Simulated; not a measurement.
Given:

Cs$_{2}$As$_{3}$:
```
Cs2As3
1.0
    0.00000     5.26293     7.89941
    4.87493     0.00000     7.89941
    4.87493     5.26293     0.00000
Cs As
4 6
Direct
  0.75000   0.75000   0.75000
  0.25000   0.25000   0.25000
  0.72713   0.27287   0.72713
  0.27287   0.72713   0.27287
  0.13598   0.71311   0.86402
  0.86402   0.28689   0.13598
  0.71311   0.13598   0.28689
  0.28689   0.86402   0.71311
  0.84818   0.84818   0.15182
  0.15182   0.15182   0.84818
```

This is the r²SCAN-relaxed structure.

All from r²SCAN (plane waves, PAW), unless another level is named. Predict the Bader charges.

Cs +0.74 to +0.77, As -0.51 to -0.50 e.

Space group Fmmm. The workflow started from a Materials Project entry (that database holds measured and hypothetical structures alike); the Crystallography Open Database copy checked does not list it. Its standing as an ambient phase is unchecked. The cell was relaxed with r²SCAN under the symmetry of its start; whether a distortion lowers the energy is not shown. Spin–orbit coupling is left out wherever it is not named.

Potentials: the later of the program's two PAW sets.
